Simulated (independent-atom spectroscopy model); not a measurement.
Simulated characterisation of CCl₂F₂

Density 2.008 g/cm³ (from a DFT-relaxed cell); formula mass 121 g/mol; mass fractions C 9.9 %, Cl 58.6 %, F 31.4 %.

**Ion backscattering.** Calculated for a thin film: kinematic factor at the mean atomic weight, Rutherford cross section in the laboratory frame with L'Ecuyer screening, area = atoms × cross section. Energy loss, isotope splitting and nuclear resonances are left out, resolution is ideal, and atoms about as light as the ion give no peak.

Conditions: 3 MeV ⁷Li ions, scattering angle 150°.

| energy (keV) | assignment | relative intensity | kinematic factor | cross section (b/sr) |
| --- | --- | --- | --- | --- |
| 243 | C | 3.2 | 0.0809 | 0.0255 |
| 703 | F | 23.3 | 0.2344 | 0.0931 |
| 1418 | Cl | 100.0 | 0.4728 | 0.400 |

**Neutron scattering length density.** Computed from tabulated neutron scattering lengths and cross sections; absorption goes as the wavelength, and magnetic scattering is left out.

Wavelength 1 Å.

- Scattering length density: 3.71 × 10⁻⁶ Å⁻²
- Critical q: 0.0137 Å⁻¹
- Absorption coefficient: 0.373 cm⁻¹
- Incoherent coefficient: 0.106 cm⁻¹
- N × coherent cross section (no crystal structure): 0.366 cm⁻¹
- 1/e length, absorption and incoherent: 20.9 mm
- X-ray scattering length density at Cu Kα (rₑNΣf₁, Henke): 16.6 × 10⁻⁶ Å⁻²
